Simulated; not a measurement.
A starting guess for Sc2Al:

```yaml
crystal:
  lattice:
    - [-1.95758, 1.95758, 4.79125]
    - [1.95758, -1.95758, 4.79125]
    - [1.95758, 1.95758, -4.79125]
  atoms:
    - { symbol: Al, position: [0.00000, 0.00000, 0.00000] }
    - { symbol: Sc, position: [0.33530, 0.33530, 0.00000] }
    - { symbol: Sc, position: [0.66470, 0.66470, 0.00000] }
```

### Question
What pressure and largest force component does DFT-PBEsol with PAW potentials find here?

### Answer
-8.4 GPa and 0.13 eV/Å.

### Question
Cell and atoms are relaxed under the start's symmetry. What changes?

### Answer
The volume shrinks by 15.8 % and the energy changes by -260 meV/atom; space group I4/mmm. Structure at the end of this first relaxation, on a 12×12×12 k-mesh:
```yaml
crystal:
  lattice:
    - [-1.56379, 1.56379, 6.32034]
    - [1.56379, -1.56379, 6.32034]
    - [1.56379, 1.56379, -6.32034]
  atoms:
    - { symbol: Al, position: [0.00000, 0.00000, 0.00000] }
    - { symbol: Sc, position: [0.34492, 0.34492, 0.00000] }
    - { symbol: Sc, position: [0.65508, 0.65508, 0.00000] }
```

The cell is a constructed one: a structure type filled with these elements; neither database checked (COD, Materials Project) lists it. Its standing as an ambient phase is unchecked. The cell was relaxed with PBEsol under the symmetry of its start; its stability against distortions is not shown here. The run is not spin-polarised.

Potentials: the earlier of the program's two PAW sets. The files were generated under PBE; for other functionals the program regenerates the frozen cores, and for LDA and PBEsol the local potential too.
